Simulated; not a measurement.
Given:

WC2:
```
WC2
1.0
    3.23193     0.00000     0.00000
   -1.61597     2.79894     0.00000
    0.00000     0.00000     9.09688
W C
2 4
Cartesian
  0.00000   1.86596   2.27422
  1.61597   0.93298   6.82266
  0.00000   1.86596   7.66125
  1.61597   0.93298   3.11281
  1.61597   0.93298   1.43563
  0.00000   1.86596   5.98407
```

This is the LDA-relaxed structure.

### Question
All from LDA (plane waves, PAW), unless another level is named. Predict the bulk modulus (Birch–Murnaghan fit).

### Answer
21.0 GPa.

### Question
What about the highest zone-centre frequency?

### Answer
692 cm⁻¹.

Space group P6_3/mmc. The start of the workflow was typed in or built on a structure type; neither database checked (COD, Materials Project) lists it. Whether it is the stable phase at ambient conditions was not checked. The cell was relaxed with LDA under the symmetry of its start. At this level the phase is dynamically unstable (imaginary phonons). No spin polarisation was allowed. Its formation energy is positive at this level, so the cell may be metastable or incomplete. A crystal of weakly bound layers computed without a dispersion correction: the cell and the soft elastic constants depend strongly on that. As this level gives no gap, phonon frequencies hold no LO–TO term and depend on the k-mesh and smearing (Fermi–Dirac, 0.1 eV here). Spin–orbit coupling is left out wherever it is not named.

Potentials: the earlier of the program's two PAW sets. The files were generated under PBE; for other functionals the program regenerates the frozen cores, and for LDA and PBEsol the local potential too.
